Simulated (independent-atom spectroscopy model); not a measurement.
**Electron backscattering and penetration of BaIn₄**

Material: BaIn₄, density 6.491 g/cm³ (from a DFT-relaxed cell). Simulated by single-scattering Monte Carlo in a thick homogeneous target (6000 tracks per energy, so values carry statistical noise): Dirac partial-wave elastic cross sections of free atoms and continuous slowing down by the Joy-Luo formula, without straggling or secondary electrons. Tracks are followed down to 3 % of the beam energy or 100 eV, whichever is larger.

Beam tilt 70° from the normal.

```tsv
beam (keV)	backscatter coefficient	mean exit energy / beam energy	depth holding 99 % of tracks (nm)	median deposition depth (nm)	radius holding 90 % of exits (nm)
2	0.62	0.78	41	8.0	24
7	0.65	0.82	250	59	140
20	0.64	0.85	1300	330	710
```

Run: 0.79 s of CPU time on 1 thread of Intel(R) Xeon(R) Processor @ 2.60GHz (shared host), peak memory 0.87 GiB.
